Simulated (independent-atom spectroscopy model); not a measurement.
**Microprobe k-ratios of Ba₃SiO**

Material: Ba₃SiO, density 4.806 g/cm³ (from a DFT-relaxed cell). Simulated microprobe data: single-scattering Monte Carlo (8000 tracks, Dirac elastic cross sections, Joy-Luo stopping), k-ratios against notional pure-element standards, absorption on the way out, no fluorescence or Coster-Kronig feeding. H to Be give no line. Absorption of lines under 1 keV comes from tables that are poor there, so their k-ratios are uncertain by tens of per cent; lines near an edge of the matrix are ill-defined too.

Input settings:

```yaml
task: "epma"
elements: ["Ba", "Si", "O"]
counts: [3, 1, 1]
density: 4.806   # g/cm^3
beam_energy: 25.0   # keV
take_off_angle: 40   # deg
```

Beam 25 keV at normal incidence, take-off angle 40°.

```
 line  mass share (%)  k-ratio  k / mass fraction  escaping fraction  mean depth (nm)
Ba Lα            90.3    0.884               0.98               0.84              790
Si Kα             6.2   0.0258               0.42               0.27              880
 O Kα             3.5   0.0204               0.58               0.17              940
```

Run: 1.2 s of CPU time on 1 thread of Intel(R) Xeon(R) Processor @ 2.60GHz (shared host), peak memory 0.87 GiB. The time includes the standards where they had not yet been cached.
